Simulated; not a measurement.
Input:

H$_{4}$NF:
```
CELL_PARAMETERS angstrom
      4.34326     0.00000     0.00000
     -2.17163     3.76137     0.00000
      0.00000     0.00000     7.03548
ATOMIC_POSITIONS crystal
  H  0.53384 0.06769 0.92457
  H  0.46616 0.53384 0.42457
  H  0.93231 0.46616 0.92457
  H  0.46616 0.93231 0.42457
  H  0.53384 0.46616 0.92457
  H  0.06769 0.53384 0.42457
  H  0.33333 0.66667 0.22409
  H  0.66667 0.33333 0.72409
  N  0.33333 0.66667 0.37466
  N  0.66667 0.33333 0.87466
  F  0.33333 0.66667 0.99775
  F  0.66667 0.33333 0.49775
```

This is the LDA-relaxed structure.

Q: All from LDA in a plane-wave PAW code, unless another level is named. Estimate the Born charges (a third of the trace).

A: H +0.55, N -0.93, F -1.28 e.

Q: Give the electronic dielectric constant ε∞ (DFPT).

A: 1.84 (xx = yy), 1.85 (zz).

Space group P6_3mc. The first step of the workflow began from a Materials Project structure, measured or hypothetical; the Crystallography Open Database files this formula in space group No. 186, but the cells were not matched. Whether it is the stable phase at ambient conditions was not checked. Symmetry was held in the LDA relaxation; phonons on a q-mesh show no instability. A hydrogen-bonded ionic crystal (ammonium fluoride), computed without a dispersion correction.

Potentials: the later of the program's two PAW sets.
